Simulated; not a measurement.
# Sensitivity of the gradients in InAs with an In vacancy to the input

Cell: a supercell of InAs (zinc blende type, F-43m) built from a structure deposited in the COD (the entry's cell lengths or inner coordinates differ somewhat from later room-temperature determinations), with all atoms left at the host's positions.

```cif
data_In26As27
_symmetry_space_group_name_H-M 'F-43m'
_symmetry_Int_Tables_number 216
_cell_length_a 18.1080
_cell_length_b 18.1080
_cell_length_c 18.1080
_cell_angle_alpha 90.000
_cell_angle_beta 90.000
_cell_angle_gamma 90.000
loop_
_atom_site_label
_atom_site_type_symbol
_atom_site_symmetry_multiplicity
_atom_site_Wyckoff_symbol
_atom_site_fract_x
_atom_site_fract_y
_atom_site_fract_z
In1 In 48 h 0.1667 0.0000 0.1667
In4 In 16 e 0.3333 0.8333 0.1667
In8 In 16 e 0.6667 0.6667 0.3333
In14 In 24 f 0.5000 0.6667 0.5000
As27 As 16 e 0.0833 0.9167 0.0833
As28 As 24 g 0.2500 0.9167 0.2500
As32 As 48 h 0.5833 0.7500 0.4167
As40 As 16 e 0.4167 0.5833 0.4167
As53 As 4 c 0.7500 0.2500 0.7500
```

One atom of each set is listed; the run and its k-mesh use a cell of 53 atoms with edges of 12.80, 12.80, 12.80 Å.

Reference run. The numbers come from a DFT calculation (PBE, plane waves and PAW, scalar-relativistic, 420 eV cutoff, Γ-centred 2×2×2 k-points, Fermi–Dirac smearing 0.01 eV, cell charge -3).

(1) The input is changed as follows: `scf.mixing.algorithm`: not typed → msr1; `scf.mixing.beta`: not typed → 0.1; `scf.mixing.ndim`: not typed → 2. What happens to V_zz (10²¹ V/m²) and η?

Answers

(1) 

| site | V_zz reference | η reference | V_zz changed | η changed |
| --- | --- | --- | --- | --- |
| In1 | -4.76 | 0.57 | -4.76 | 0.57 |
| In4 | 1.26 | 0.00 | 1.26 | 0.00 |
| In8 | 1.12 | 0.00 | 1.12 | 0.00 |
| In14 | -0.69 | 0.78 | -0.69 | 0.79 |
| As27 | -14.00 | 0.00 | -14.00 | 0.00 |
| As28 | -4.25 | 0.40 | -4.25 | 0.40 |
| As32 | 2.20 | 0.39 | 2.20 | 0.39 |
| As40 | -0.28 | 0.00 | -0.28 | 0.00 |

No V_zz moves by more than 0.01. Sites without a gradient aren't listed. Mixing, solver and start steer the path to self-consistency, not the state that is reached here. SCF iterations: 13 and 20.

On the reference run: The run isn't spin-polarised, and a state with spin may lie lower. The defect repeats with the cell of 53 atoms, so it feels its images: sites between two images don't show the values beside a lone defect, and zeros or small values of η there can come from the images' arrangement. A uniform background compensates the cell's charge. The defect cell has no gap above 0.1 eV on its mesh, so the values can hang on the smearing and the k-mesh. Without spin–orbit coupling (the program notes it for In) the gradients can shift by some per cent, and by up to a factor of two, as the program warns. The neighbours have not yet relaxed around the defect (largest force 0.98 eV/Å), so a real crystal will differ.

Cost: of two timed runs behind this (inputs of 53 atoms), the shorter took 1.9 min of wall time and the longer 2.4 min, on 4 threads of Arm Neoverse V1. Launch command: `dft run input.yaml --threads 4 --pin off --max-ram 8192MiB --backend cpu --events-out ev --progress --plain --runs-dir out`. The machines were shared, so the times are rough. The program was a development build.
